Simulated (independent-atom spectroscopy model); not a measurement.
Calculated: angle-resolved photoelectron peak ratio of a uniform film on a substrate, with effective attenuation lengths from TPP-2M inelastic mean free paths (nominal band gaps) corrected for elastic scattering by the single-scattering albedo, Dirac-Hartree-Slater cross sections, magic-angle geometry in the dipole approximation. Angles are from the surface normal. Film CuO (6.2 g/cm³) on SrTiO₃ (5.12 g/cm³), photon energy 5414.7 eV, peaks Cu 2s (film) and Ti 1s (substrate).

Attenuation lengths: 5.52 nm for the film peak in the film, 0.798 nm for the substrate peak in the film and 0.856 nm in the substrate.

Q: The model is R = R∞·[1 − exp(−d/(L_f cos θ))]/exp(−d/(L_s cos θ)), with L_f and L_s the lengths of the film and substrate peaks in the film, and R∞ = 2.780 the ratio of the two bulk signals. How thick is the film?

| emission angle (°) | film/substrate ratio |
| --- | --- |
| 0 | 23.2 |
| 10 | 24.6 |
| 20 | 29.7 |
| 30 | 42.0 |
| 40 | 73.9 |
| 45 | 110 |
| 50 | 183 |

A: d = 2.5 nm. At normal emission 1 − exp(−d/L_f) = 0.364 and exp(−d/L_s) = 0.0437, which gives R ≈ 23.2.
